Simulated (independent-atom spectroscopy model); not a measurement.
# X-ray reflectivity of Co / SiO₂

Calculated: specular X-ray reflectivity by Parratt recursion with Névot-Croce roughness and Henke factors; no beam divergence or background; θ is the grazing angle of incidence, not 2θ. Photon energy 8047.8 eV; layers from the top.

```csv
layer,density (g/cm³),thickness (nm),roughness of its top (nm)
Co,7.8,48.5,0.39
SiO₂,2.2,substrate,0.68
```

(θ (°), log₁₀ R): (0.070, -0.02), (0.090, -0.03), (0.110, -0.04), (0.130, -0.05), (0.150, -0.06), (0.170, -0.06), (0.190, -0.07), (0.210, -0.09), (0.230, -0.10), (0.250, -0.11), (0.270, -0.13), (0.290, -0.15), (0.310, -0.19), (0.330, -0.23), (0.350, -0.31), (0.370, -0.45), (0.390, -0.64), (0.410, -0.84), (0.430, -0.97), (0.450, -1.16), (0.470, -1.28), (0.490, -1.31), (0.510, -1.53), (0.530, -1.63), (0.550, -1.57), (0.570, -1.75), (0.590, -1.97), (0.610, -1.85), (0.630, -1.87), (0.650, -2.15), (0.670, -2.23), (0.690, -2.06), (0.710, -2.15), (0.730, -2.46), (0.750, -2.46), (0.770, -2.28), (0.790, -2.37), (0.810, -2.70), (0.830, -2.69), (0.850, -2.48)

The reflectivity stays below one half from 0.35° on. Away from its ends the grid shows 5 minima deeper than 0.02 in log₁₀ R, and log₁₀ R is -2.5 at 0.85°.
